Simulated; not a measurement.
**Energy landscape near a Mg3Sc structure**

All numbers below come from DFT PBE, scalar-relativistic, plane waves, PAW.

Settings: cutoff 420 eV, Γ-centred mesh 8×8×8 on the computed 4-atom cell, Gaussian smearing of 0.10 eV; no spin polarisation.

Reference cell:

```yaml
crystal:
  lattice:
    - [4.51314, 0.00000, 0.00000]
    - [0.00000, 4.51314, 0.00000]
    - [0.00000, 0.00000, 4.51314]
  atoms:
    - { symbol: Mg, position: [0.50000, 0.50000, 0.00000] }
    - { symbol: Mg, position: [0.50000, 0.00000, 0.50000] }
    - { symbol: Mg, position: [0.00000, 0.50000, 0.50000] }
    - { symbol: Sc, position: [0.00000, 0.00000, 0.00000] }
```

Each variant moves atoms of this cell by the vectors given, if any (Å), and then applies a symmetric strain (tensor components, Cartesian axes). The reference cell isn't relaxed at this level. Energies are per atom at zero smearing, counted from the lowest variant. Pressure is positive in compression.

1. no strain; moves: Mg1 (0.000, 0.225, 0.000)
2. strain (xx yy zz yz xz xy, %) 5.18 4.20 4.20 -0.43 2.00 -2.00; moves: Mg1 (0.103, 0.071, 0.015); Mg2 (-0.103, 0.015, 0.071); Mg3 (0.000, -0.058, -0.058); Sc4 (0.000, -0.029, -0.029)
3. no strain; moves: Sc4 (-0.084, -0.111, -0.055)
4. no strain; moves: Sc4 (0.060, 0.063, 0.023)

```json
{"result": "A", "ΔE (meV/atom)": "8.7", "P (GPa)": "0.33", "largest force (eV/Å)": "0.72"}
{"result": "B", "ΔE (meV/atom)": "64.0", "P (GPa)": "-3.99", "largest force (eV/Å)": "0.38"}
{"result": "C", "ΔE (meV/atom)": "17.3", "P (GPa)": "0.50", "largest force (eV/Å)": "0.79"}
{"result": "D", "ΔE (meV/atom)": "0.0", "P (GPa)": "0.21", "largest force (eV/Å)": "0.43"}
```

Problem. Which variant gave which result?

Solution. A is 3, B is 2, C is 1, D is 4.

Spin polarisation was left out, and a magnetic state may lie lower.

Time and hardware: 4 timed runs behind this (PBE single point; inputs of 4 atoms) took 14 to 27 s of wall time each, on one thread (processor not recorded). Launch command: `dft run input.yaml --threads 1 --pin off --max-ram 1331MiB --backend cpu --events-out ev --progress --plain --runs-dir out`. The program was a development build.
